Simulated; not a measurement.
The slice is one period of a {100} plane through atoms; its size isn't given.

These are PBEsol (plane waves to 420 eV, PAW, scalar-relativistic) values and carry that method's errors. Near the nuclei the fields are pseudised (PAW); where an atom keeps semicore shells as valence, they peak there.

```
|@@@@%##*+=-:..     ..:-=+*##%@@@|
|@@@@%#*++=-:..     ..:-=++*#%@@@|
|@@@%%#*+=--:..     ..:--=+*#%%@@|
|%%%%#*++=-::.       .::-=++*#%%%|
|%###**+==-:..       ..:-==+**###|
|##**++==-::..       ..::-==++**#|
|**+++==--:...       ...:--==+++*|
|+++===--::...       ...::--===++|
|===---:::.....:::::.....:::---==|
|----:::.....:--===--:.....:::---|
|:::::......:-=++*++=-:......::::|
|..........:-+**###**+-:.........|
|....     .-=*##%%%##*=-.     ...|
|         :-+*#%%%%%#*+-:        |
|         :=+#%%@@@%%#+=:        |
|         :=*#%%@@@%%#*=:        |
|         :=+#%%@@@%%#+=:        |
|         :-+*#%%%%%#*+-:        |
|....     .-=*##%%%##*=-.     ...|
|..........:-+**###**+-:.........|
|:::::......:-=++*++=-:......::::|
|----:::.....:--===--:.....:::---|
|===---:::.....:::::.....:::---==|
|+++===--::...       ...::--===++|
|**+++==--:...       ...:--==+++*|
|##**++==-::..       ..::-==++**#|
|%###**+==-:..       ..:-==+**###|
|%%%%#*++=-::.       .::-=++*#%%%|
|@@@%%#*+=--:..     ..:--=+*#%%@@|
|@@@@%#*++=-:..     ..:-=++*#%@@@|
|@@@@%##*+=-:..     ..:-=+*##%@@@|
|@@@@%%#*+=-:..     ..:-=+*#%%@@@|
```
Scale: ten equal steps from -1.16 (start of ' ') to 1.15 (end of '@'), in the order ' .:-=+*#%@'. Values: log₁₀ of the valence density in e/Å³. The map has 32 points along u (one character each, u = 0 at the left) and 32 along v (v = 0 in the bottom row). The scale is logarithmic, as a density can span decades between atoms and voids.

```
|xxxxx99999764200000246799999xxxx|
|xxxxx99998763100000136789999xxxx|
|xxxx9999987531000001357899999xxx|
|xxx999999864210000012468999999xx|
|99999999876320000000236789999999|
|99999999864210000000124689999999|
|99999998642100000000012468999999|
|99999886421000000000001246889999|
|99888764210000000000000124678889|
|77776642100001234321000012466777|
|66655321000014789874100001235566|
|44332210000148xxxxx8410000122334|
|2211100000148xxxxxxx841000001112|
|000000000027xxxxxxxxx72000000000|
|000000000038xxxxxxxxx83000000000|
|000000000049xxxxxxxxx94000000000|
|000000000038xxxxxxxxx83000000000|
|000000000027xxxxxxxxx72000000000|
|2211100000148xxxxxxx841000001112|
|44332210000148xxxxx8410000122334|
|66655321000014789874100001235566|
|77776642100001234321000012466777|
|99888764210000000000000124678889|
|99999886421000000000001246889999|
|99999998642100000000012468999999|
|99999999864210000000124689999999|
|99999999876320000000236789999999|
|xxx999999864210000012468999999xx|
|xxxx9999987531000001357899999xxx|
|xxxxx99998763100000136789999xxxx|
|xxxxx99999764200000246799999xxxx|
|xxxxx99999764200000246799999xxxx|
```
Scale: ten equal steps from 0.01 (start of '0') to 0.82 (end of '9'), in the order '0123456789'. Values: electron localisation function (ELF). The map has 32 points along u (one character each, u = 0 at the left) and 32 along v (v = 0 in the bottom row). Points within 0.4 Å of a nucleus are blanked (x), as the pseudised field means little there.

**Question.** Which relaxed crystal do these maps come from?
A. hypothetical FeGe (rock salt)
B. FeO (rock salt)
C. hypothetical ZrSi (rock salt)
D. LiF (rock salt)

**Answer.** D, LiF (rock salt). Atoms on the slice: F at (0.00, 0.00); Li at (0.50, 0.50)

All were relaxed with their symmetry unable to fall. FeGe was placed on the rocksalt prototype; in this space group it isn't among the measured cells at hand, so it is a hypothetical phase, unless it forms under other conditions; the measured ambient cells at hand have space group No. 198. FeO is run spin-polarised and with no Hubbard U; the real compound is an antiferromagnetic insulator, a state that this run doesn't describe. Relaxed FeGe ends ferromagnetic. Relaxed FeO ends ferromagnetic. ZrSi is run without spin polarisation. ZrSi was placed on the rocksalt prototype; in this space group it isn't among the measured cells at hand, so it is a hypothetical phase, unless it forms under other conditions. Other magnetic orders were not checked, so this need not be the ground state. (This holds for the magnetic or f-shell members.)
